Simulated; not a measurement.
How far is this Cs6Ga from the hull?

Theory: DFT PBE, scalar-relativistic, plane waves, PAW. All cells share a 420 eV cutoff and Γ-centred k meshes spaced at most about 0.3 Å⁻¹ (about 0.25 or finer for metals, 2π included). No spin polarisation.

Energies over the elements count from the elements' standard structures at the same level, with no fitted energy shifts.

All energies are static (0 K, no zero-point motion).

The competitors are the elements and 3 reference phases of this chemical system (from databases or known types: Cs8Ga11, CsGa3, CsGa7), relaxed at the same level; other known phases may be missing.

The candidate was reached from: SF6 type (Im-3m).

```
Cs Ga
1.0
    -5.94535    5.94535    5.94535
     5.94535   -5.94535    5.94535
     5.94535    5.94535   -5.94535
Cs Ga
6 1
Direct
  0.69351 0.69351 0.00000
  0.30649 0.30649 0.00000
  0.00000 0.30649 0.30649
  0.00000 0.69351 0.69351
  0.69351 0.00000 0.69351
  0.30649 0.00000 0.30649
  0.00000 0.00000 0.00000
```

The lowest competing mixture at this composition:

```json
{"phase": "Cs", "space group": "-", "source": "element", "share of atoms": "0.7532", "ΔE_f (eV/atom)": "-0.0025"}
{"phase": "Cs8Ga11", "space group": "R-3c (No. 167)", "source": "Materials Project", "share of atoms": "0.2468", "ΔE_f (eV/atom)": "-0.161"}
```

The lowest database cell of Cs (-0.0025) lies slightly below the reference, hence the non-zero entry.

Q: What are the hull's energy here, the candidate's formation energy and its margin?

A: The hull lies at -0.042 eV/atom, the weighted sum of the last column. The candidate has 0.137 eV/atom, which is 179 meV/atom above it (178 meV/atom from unrounded values). The candidate matches no cell in the subsets of the Crystallography Open Database and the Materials Project at hand. It is metastable at best. Whether it is a true minimum wasn't tested by phonons.
